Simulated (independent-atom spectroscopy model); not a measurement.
## X-ray reflectivity of Ti / Al₂O₃ / Ru / Nb / GaAs

Model calculation of the specular X-ray reflectivity by Parratt recursion with Névot-Croce roughness and Henke factors; no beam divergence or background; θ is the grazing angle of incidence, not 2θ. Photon energy 17479.3 eV; layers from the top.

```
layer  density (g/cm³)  thickness (nm)  roughness of its top (nm)
   Ti             4.36            25.1                        0.9
Al₂O₃             3.86            6.62                       0.35
   Ru            11.72            26.7                       0.64
   Nb             7.37            40.2                       0.13
 GaAs             5.32       substrate                       0.52
```

```
θ (°)  log₁₀ R
 0.06    -0.01
 0.07    -0.01
 0.08    -0.01
 0.09    -0.02
  0.1    -0.02
 0.11    -0.03
 0.12    -0.04
 0.13    -0.06
 0.14    -0.22
 0.15    -0.19
 0.16    -0.10
 0.17    -0.20
 0.18    -0.14
 0.19    -0.10
  0.2    -0.14
 0.21    -0.30
 0.22    -0.79
 0.23    -0.79
 0.24    -0.81
 0.25    -1.43
 0.26    -3.23
 0.27    -1.78
 0.28    -1.39
 0.29    -1.35
  0.3    -2.08
 0.31    -2.78
 0.32    -2.77
 0.33    -2.25
 0.34    -1.73
 0.35    -1.96
 0.36    -2.94
 0.37    -3.91
 0.38    -3.57
 0.39    -2.48
  0.4    -2.14
 0.41    -2.37
 0.42    -2.77
 0.43    -4.09
 0.44    -3.76
 0.45    -3.04
```

The reflectivity stays below one half from 0.22° on. Away from its ends the grid shows 6 minima deeper than 0.02 in log₁₀ R, and log₁₀ R is -3.0 at 0.45°. Above the critical angle this step would barely resolve the fastest fringes.
